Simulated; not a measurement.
Each is relaxed and computed with DFT-PBE with PAW potentials. Which is the only one with a gap?
(A) BaS, rock salt
(B) GeMo, rock salt
(C) GeW, rock salt
(D) HfB, rock salt

A, BaS, rock salt. BaS: gap 2.23 eV (indirect); GeMo: metal; HfB: metal; GeW: metal. Constructed cells (a structure type filled with these elements, in neither database checked): GeMo, rock salt; GeW, rock salt. Standing as an ambient phase not checked: HfB, rock salt. All cells were relaxed under the symmetry of their starts (and spin orders); stability against distortions was not tested throughout. Rows with no word on spin ran without spin polarisation. Spin–orbit coupling is left out wherever it is not named.

Potentials: the later of the program's two PAW sets.
